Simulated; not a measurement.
Field gradients of RuS2 from run to run

Cell of run 1: a COD entry, taken as it stands.

Space group Pa-3 (No. 205); a = 5.6106 Å.

| site | Wyckoff | site symmetry | x | y | z |
| --- | --- | --- | --- | --- | --- |
| Ru | 4a | .-3. | 0.0000 | 0.0000 | 0.0000 |
| S | 8c | .3. | 0.3883 | 0.3883 | 0.3883 |

One atom of each set is listed.

Relaxed positions (PBE, cell held):

Ru (0.0000, 0.0000, 0.0000)
S (0.3868, 0.3868, 0.3868)

All runs are DFT with the program (plane waves and PAW, scalar-relativistic unless spin–orbit coupling is named, Γ-centred meshes, Fermi–Dirac smearing where given) in this cell. Start moments of run 1 as typed (μB): 2 on each Ru, none on the rest.

Run 1: PBE, parallel start moments, atoms as given; 420 eV, 5×5×5 k-points, smearing 0.02 eV.
Run 2: PBE, parallel start moments, atoms relaxed; 420 eV, 5×5×5 k-points, smearing 0.02 eV.
Run 3: r2SCAN, parallel start moments, at the relaxed atoms; 500 eV, 5×5×5 k-points, smearing 0.02 eV.
Run 4: PBE, parallel start moments, at the relaxed atoms; 350 eV, 5×5×5 k-points, smearing 0.02 eV; this cutoff lies below the one recommended for these PAW files.

| run | Ru V_zz (η) | S V_zz (η) |
| --- | --- | --- |
| 1 | -4.65 (0.00) | 14.63 (0.00) |
| 2 | -4.89 (0.00) | 14.43 (0.00) |
| 3 | -4.69 (0.00) | 15.53 (0.00) |
| 4 | ? | ? |

V_zz in 10²¹ V/m².

Problem. Estimate the row of run 4.

Solution. Ru: -4.88 (0.00); S: 14.44 (0.00). It lies nearest to run 2, from whose tensors on these sites it differs by 0.01 at most (largest principal value of the difference). Taken one at a time, the functional (r2SCAN with its higher cutoff) moves the tensors on these sites by up to 1.10 (largest principal value of the change, on S), the positions of the atoms (as given or relaxed) by 0.23 (Ru), the cutoff by 0.01.

Without spin–orbit coupling (the program notes it for Ru) the gradients can shift by some per cent, and by up to a factor of two, as the program warns. With these PAW files V_zz is typically within 2 to 3 % of all-electron values, but misses above 10 % occur on Ru. In run 3 the program didn't check the stability of the electronic state in full, so a lower one may lie near. In runs 1, 2, 3, 4 the start moments die out. In run 1 the atoms aren't at the calculated equilibrium (largest force 0.26 eV/Å).

Timing: 4 timed runs behind this (inputs of 12 atoms) needed 49 s to 3.2 min of wall time each, on one thread of Arm Neoverse N1. Launch command: `dft run input.yaml --threads 1 --pin off --max-ram 3072MiB --backend cpu --events-out ev --progress --plain --runs-dir out`. The hosts were shared, and the program was a development build.
